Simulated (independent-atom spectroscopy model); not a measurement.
Electron backscattering and penetration of LiGaCl₄

Material: LiGaCl₄, density 2.463 g/cm³ (from a DFT-relaxed cell). Monte Carlo simulation with 6000 electron tracks, free-atom Dirac elastic cross sections and the Joy-Luo stopping power; no straggling, secondaries or channelling.

Beam tilt 60° from the normal.

| beam (keV) | backscatter coefficient | mean exit energy / beam energy | depth holding 99 % of tracks (nm) | median deposition depth (nm) | radius holding 90 % of exits (nm) |
| --- | --- | --- | --- | --- | --- |
| 3 | 0.44 | 0.72 | 140 | 35 | 98 |
| 7 | 0.44 | 0.74 | 570 | 150 | 370 |
| 20 | 0.44 | 0.75 | 3300 | 890 | 2300 |

Run: 0.58 s of CPU time on 1 thread of Intel(R) Xeon(R) Processor @ 2.60GHz (shared host), peak memory 0.87 GiB.
